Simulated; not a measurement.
Level of theory: DFT PBE, scalar-relativistic, plane waves, PAW. All cells share a 420 eV cutoff and Γ-centred k meshes spaced at most about 0.3 Å⁻¹ (about 0.25 or finer for metals, 2π included). No spin polarisation.

Formation energies are uncorrected and refer to the elements' standard structures at the same level.

These are static total energies at zero pressure.

The competitors are the elements and 8 reference phases of this chemical system (from databases or known types: Al2Ni3, Al3Ni, Al3Ni2, Al3Ni5, Al4Ni3, AlNi, AlNi2, AlNi3), relaxed at the same level; other known phases may be missing.

Q: Suggest a crystal containing Al and Ni that lies within 0.1 eV/atom of the hull of database phases or under it, and is metallic.

A: Al2Ni3, space group I4/mmm (No. 139), at -0.536 eV/atom against the elements, with no gap on its mesh. Al has 8 Ni at 2.43–2.52 Å, 1 Ni at 2.78 Å and 5 Al at 2.90–2.94 Å; around Ni on a site of symmetry 4/mmm lie 8 Al at 2.52 Å and 6 Ni at 2.77–2.90 Å; Ni on a site of symmetry 4mm has 4 Al at 2.43 Å, 4 Ni at 2.53 Å, 5 Ni at 2.77–2.90 Å and 1 Al at 2.78 Å.

Space group I4/mmm (No. 139). a = 2.905 Å, b = 2.905 Å, c = 14.037 Å, α = 90.00°, β = 90.00°, γ = 90.00°
```csv
atom,site,symmetry,x,y,z
Al,4e,4mm,0.5000,0.5000,0.3954
Ni,2b,4/mmm,0.5000,0.5000,0.0000
Ni,4e,4mm,0.5000,0.5000,0.1975
```

The lowest competing mixture:

```csv
phase,space group,source,share of atoms,ΔE_f (eV/atom)
Al3Ni5,Cmmm (No. 65),Materials Project,0.8000,-0.562
AlNi,P4/mmm (No. 123),Materials Project,0.2000,-0.653
```

The candidate lies 44 meV/atom above it. The candidate matches no cell in the subsets of the Crystallography Open Database and the Materials Project at hand. That margin is within the range where metastable phases are often made. Checks: no imaginary mode at Γ (other wave vectors untested). The answer needn't be unique; the calculation gave this one.
